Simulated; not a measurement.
# Energy landscape near a In₃Ga structure

Level of theory: DFT PBE, scalar-relativistic, plane waves, PAW.

Cutoff 420 eV; k points 12×12×12 on the computed 4-atom cell (Γ-centred); Gaussian smearing, width 0.10 eV; no spin polarisation.

Reference cell:

```yaml
crystal:
  lattice:
    - [-2.32570, 2.32570, 4.50060]
    - [2.32570, -2.32570, 4.50060]
    - [2.32570, 2.32570, -4.50060]
  atoms:
    - { symbol: In, position: [0.75000, 0.25000, 0.50000] }
    - { symbol: In, position: [0.25000, 0.75000, 0.50000] }
    - { symbol: In, position: [0.50000, 0.50000, 0.00000] }
    - { symbol: Ga, position: [0.00000, 0.00000, 0.00000] }
```

Each variant moves atoms of this cell by the vectors given, if any (Å), and then applies a symmetric strain (tensor components, Cartesian axes). The reference cell isn't relaxed at this level. Energies are per atom at zero smearing, counted from the lowest variant. Pressure is positive in compression.

1. strain (xx yy zz yz xz xy, %) -1.70 -1.70 4.29 0.00 0.00 0.00
2. strain (xx yy zz yz xz xy, %) 2.66 2.66 8.66 0.00 0.00 0.00
3. strain (xx yy zz yz xz xy, %) -4.61 -4.61 -1.61 0.00 0.00 0.91
4. strain (xx yy zz yz xz xy, %) 4.20 4.20 -4.80 0.00 0.00 0.00
5. strain (xx yy zz yz xz xy, %) -2.57 -2.57 0.43 0.00 0.00 0.00

```json
{"result": "A", "ΔE (meV/atom)": "23.5", "P (GPa)": "4.34"}
{"result": "B", "ΔE (meV/atom)": "1.1", "P (GPa)": "0.50"}
{"result": "C", "ΔE (meV/atom)": "0.0", "P (GPa)": "1.52"}
{"result": "D", "ΔE (meV/atom)": "19.4", "P (GPa)": "-2.80"}
{"result": "E", "ΔE (meV/atom)": "80.7", "P (GPa)": "8.66"}
```

Which variant gave which result?

A is 5, B is 4, C is 1, D is 2, E is 3. The pressure falls as the cell grows: from the smallest volume to the largest the variants are 3, 5, 1, 4, 2.

Run times: 5 timed runs behind this (PBE single point; inputs of 4 atoms) took 23 to 35 s of wall time each (median 27 s), on one thread (processor not recorded). Launch command: `dft run input.yaml --threads 1 --pin off --max-ram 1331MiB --backend cpu --events-out ev --progress --plain --runs-dir out`. The program was a development build.
